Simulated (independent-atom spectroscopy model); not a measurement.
Electron backscattering and penetration of TaCu₃Te₄

Material: TaCu₃Te₄, density 6.918 g/cm³ (from a DFT-relaxed cell). Monte Carlo simulation with 6000 electron tracks, free-atom Dirac elastic cross sections and the Joy-Luo stopping power; no straggling, secondaries or channelling.

Input settings:

```yaml
task: "sem"
elements: ["Ta", "Cu", "Te"]
counts: [1, 3, 4]
density: 6.918   # g/cm^3
beam_energy: [20, 30, 50]   # keV
tilt: 0   # deg
```

Beam tilt 0° from the normal.

```csv
beam (keV),backscatter coefficient,mean exit energy / beam energy,depth holding 99 % of tracks (nm),median deposition depth (nm),radius holding 90 % of exits (nm)
20,0.39,0.74,1400,410,730
30,0.40,0.74,2700,810,1500
50,0.41,0.74,6400,1900,3400
```

Run: 3.3 s of CPU time on 1 thread of Intel(R) Xeon(R) Processor @ 2.60GHz (shared host), peak memory 0.87 GiB.
